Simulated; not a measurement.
Cd2SnO4:
Space group Pbam (No. 55); a = 5.571 Å, b = 9.930 Å, c = 3.199 Å, α = β = γ = 90.00°

```
atom  site  symmetry       x       y       z
----  ----  --------  ------  ------  ------
Cd      4h       ..m  0.0604  0.3236  0.5000
Sn      2a     ..2/m  0.0000  0.0000  0.0000
O       4g       ..m  0.3651  0.3068  0.0000
O       4h       ..m  0.2370  0.0391  0.5000
```

Relaxed with PBEsol.

Task: Which orbitals make up the states near the band edges in plane-wave PAW PBEsol?

Result: Top 1 eV of the valence band: O 2p 90 %, Cd 4d 7 %. Bottom 1 eV of the conduction band: Cd 5s 41 %, O 2s 23 %, O 2p 22 %, Sn 5s 12 %. Projections are on Löwdin-orthogonalised atomic valence shells; empty p or d shells of many metals are not among them.

Task: Tabulate the density of states.

Result: States/eV per cell of 14 atoms, in 0.25 eV bins, energy from the valence-band maximum.

```
E (eV)  total   O 2p  Cd 4d  Cd 5s
------  -----  -----  -----  -----
-7.76    0.00   0.00   0.00   0.00
-7.51    1.00   0.37   0.39   0.00
-7.26    5.12   1.60   2.55   0.03
-7.01   10.77   2.89   6.31   0.17
-6.76   26.45   3.98  21.41   0.36
-6.51   28.51   3.51  24.20   0.21
-6.26   28.06   2.63  24.60   0.19
-6.01   40.98   2.36  37.74   0.13
-5.76   20.29   0.91  18.84   0.03
-5.51    8.59   1.91   5.06   0.13
-5.26    5.81   1.86   2.48   0.17
-5.01    0.42   0.13   0.18   0.02
-4.76    0.00   0.00   0.00   0.00
-4.51    0.33   0.21   0.05   0.04
-4.26    5.20   3.29   0.79   0.33
-4.01   11.66   7.18   1.89   1.29
-3.76    8.71   5.51   1.17   1.09
-3.51   10.15   6.78   1.16   1.04
-3.26    7.30   4.98   0.82   0.50
-3.01   10.26   7.26   1.01   0.63
-2.76    9.31   6.95   0.80   0.44
-2.51   11.05   8.70   0.76   0.37
-2.26    5.37   4.32   0.36   0.16
-2.01    8.26   7.02   0.49   0.13
-1.76    8.64   7.54   0.42   0.14
-1.51   10.05   8.89   0.53   0.09
-1.26   13.15  11.89   0.61   0.07
-1.01   12.12  10.95   0.64   0.04
-0.76   12.61  11.47   0.72   0.03
-0.51   13.77  12.41   1.00   0.03
-0.26   15.11  13.44   1.36   0.04
-0.01    2.97   2.60   0.32   0.00
0.24     0.00   0.00   0.00   0.00
0.49     0.00   0.00   0.00   0.00
0.74     0.02   0.00   0.00   0.01
0.99     0.07   0.01   0.00   0.03
1.24     0.12   0.03   0.00   0.05
1.49     0.18   0.05   0.00   0.07
1.74     0.28   0.08   0.00   0.10
1.99     0.32   0.09   0.00   0.11
2.24     0.36   0.11   0.00   0.13
2.49     0.49   0.16   0.00   0.17
2.74     0.60   0.20   0.00   0.20
2.99     0.73   0.24   0.00   0.24
3.24     0.88   0.29   0.00   0.28
3.49     1.17   0.39   0.00   0.35
3.74     1.28   0.42   0.00   0.37
3.99     1.28   0.42   0.00   0.38
4.24     1.57   0.50   0.00   0.52
4.49     2.29   0.70   0.01   0.78
4.74     2.81   0.84   0.01   0.96
4.99     4.42   1.26   0.01   1.53
5.24     6.16   1.74   0.02   1.94
```

The workflow started from a Materials Project entry (that database holds measured and hypothetical structures alike); the Crystallography Open Database files this formula in space group No. 55, but the cells were not matched. Whether it is the stable phase at ambient conditions was not checked. The cell was relaxed with PBEsol under the symmetry of its start; its stability against distortions is not shown here. Spin–orbit coupling is left out wherever it is not named.

Potentials: the later of the program's two PAW sets.
